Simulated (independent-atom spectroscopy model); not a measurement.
**X-ray reflectivity of WSe₂ / In / GaAs**

Model calculation of the specular X-ray reflectivity by Parratt recursion with Névot-Croce roughness and Henke factors; no beam divergence or background; θ is the grazing angle of incidence, not 2θ. Photon energy 6930.3 eV; layers from the top.

```
layer  density (g/cm³)  thickness (nm)  roughness of its top (nm)
 WSe₂             8.57            7.67                       0.93
   In             6.86            1.99                       0.63
 GaAs             5.32       substrate                        0.4
```

(θ (°), log₁₀ R): (0.100, -0.02), (0.150, -0.03), (0.200, -0.04), (0.250, -0.05), (0.300, -0.07), (0.350, -0.11), (0.400, -0.29), (0.450, -0.48), (0.500, -0.72), (0.550, -1.02), (0.600, -1.40), (0.650, -1.86), (0.700, -2.35), (0.750, -2.63), (0.800, -2.58), (0.850, -2.51), (0.900, -2.53), (0.950, -2.61), (1.000, -2.77), (1.050, -2.99), (1.100, -3.27), (1.150, -3.62), (1.200, -3.96), (1.250, -4.11), (1.300, -4.06), (1.350, -4.02), (1.400, -4.04), (1.450, -4.13), (1.500, -4.30), (1.550, -4.56), (1.600, -4.92), (1.650, -5.35), (1.700, -5.51), (1.750, -5.31), (1.800, -5.15), (1.850, -5.10), (1.900, -5.13), (1.950, -5.24), (2.000, -5.44), (2.050, -5.72)

The reflectivity stays below one half from 0.45° on. Away from its ends the grid shows 3 minima deeper than 0.02 in log₁₀ R, and log₁₀ R is -5.7 at 2.05°.
